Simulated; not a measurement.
ZnGa₂S₄ in space group P-42m (No. 111; Zn on 1a, Ga on 2f, S on 4n) at seven volumes, PBEsol in a plane-wave PAW code, shape and atoms relaxed at each. One row is withheld.

| V (Å³/atom) | P (GPa) | gap on the k-mesh (eV) |
|---|---|---|
| 18.407 | 6.36 | 2.32 |
| 19.014 | 3.89 | 2.23 |
| 19.621 | ? | ? |
| 20.228 | 0.00 | 2.02 |
| 20.835 | -1.54 | 1.90 |
| 21.441 | -2.86 | 1.78 |
| 22.048 | -3.99 | 1.66 |

**Question.** Fit the shown pressures and predict the withheld one.

**Answer.** Third-order Birch–Murnaghan: P = (3/2)B₀(x^(7/2) − x^(5/2))[1 + (3/4)(B′ − 4)(x − 1)] with x = (V₀/V)^(2/3). Least squares on the six rows gives V₀ = 20.227 Å³/atom, B₀ = 55.37 GPa, B′ = 4.17. At V = 19.621, x = 1.0205 and P = 1.79 GPa. The run itself gave 1.79 GPa.

**Question.** Do the same for the gap.

**Answer.** A parabola in y = ln(V/V₀) gives E_g = 2.02 + (-3.7)y + (-5)y² eV; at y = -0.0304 that is 2.13 eV. The run gave 2.13 eV.

The first step of the workflow began from a Materials Project structure, measured or hypothetical; the Crystallography Open Database copy checked does not list it. With Zn and Ga taken as one species the cell has the higher symmetry P-43m, so it may be an ordered model of a mixed-site phase. Its standing as an ambient phase is unchecked. Symmetry was held in the PBEsol relaxation; whether a distortion lowers the energy is not shown. Spin–orbit coupling is left out wherever it is not named.

Potentials: the later of the program's two PAW sets.
